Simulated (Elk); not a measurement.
# Doping MgSe through the nuclear charge of Mg

In a virtual crystal each site holds one averaged atom with a fractional nuclear charge, a model of a random alloy or of doping without local disorder.

The cell is held:

```
cell (Å)
  0.0000 2.5681 2.5681
  2.5681 0.0000 2.5681
  2.5681 2.5681 0.0000
atom  nuclear charge  fractional position
  1  12.00  0.0000 0.0000 0.0000
  2  34.00  0.5000 0.5000 0.5000
```

The cell is a prototype at a set volume, not relaxed; it needn't be the stable phase.

All numbers are PBE results (scalar-relativistic) from Elk 11.2.3 (with local patches), with a Γ-centred 10×10×10 k mesh, Fermi–Dirac smearing of 0.054 eV, R·Kmax = 7.5, lmax = 8, sphere radii Mg 2.31, Se 2.31 bohr, no spin polarisation. Methods: all-electron APW+lo with Dirac cores.

The Elk basis is close to the shipped one, so empty levels can be off by a tenth of an eV or more.

Atom 1 changes charge, and the electrons follow. A fractional atom takes the basis of the next heavier element. The Se 3p3/2 level counts as depth below the Fermi level (valence top where gapped). N(EF) comes from the interpolated density of states, gaps from the mesh and a band path.

| charges | gap (eV) | N(EF), interpolated DOS (states/eV/atom) | sphere electrons − Z, atom 1 | interstitial electrons | Se 3p3/2 (eV) |
| --- | --- | --- | --- | --- | --- |
| 11.00 (Na) | 0.00 | 1.00 | -0.630 | 2.357 | 144.36 |
| 11.50 (Na–Mg) | 0.00 | 0.62 | -0.974 | ? | 144.07 |
| 12.00 (Mg) | 2.11 | 0 | -1.284 | 2.776 | 144.32 |
| 12.10 (Mg–Al) | 0.00 | 0.09 | -1.313 | 2.815 | 147.11 |
| 12.50 (Mg–Al) | 0.00 | 0.26 | ? | 2.958 | 147.60 |

Question: Give the missing entry: row "11.50 (Na–Mg)", column "interstitial electrons".

Answer: 2.572.

Question: Fill in "sphere electrons − Z, atom 1" for the row "12.50 (Mg–Al)".

Answer: -1.416.

Question: One more run of the series gave gap (eV) = 0.00, N(EF), interpolated DOS (states/eV/atom) = 0.14, sphere electrons − Z, atom 1 = -1.354, interstitial electrons = 2.872, Se 3p3/2 (eV) = 147.25. Which charges did it have?

Answer: 12.25 (Mg–Al). Neighbours weren't tried against these numbers.

Time and hardware: 6 timed runs behind this (inputs of 2 atoms) needed 13 to 16 s of wall time each (median 14 s), on one thread of Intel Xeon 6975P-C (Granite Rapids). Launch command: `OMP_NUM_THREADS=1 elk`. The hosts were shared, so the times are rough.
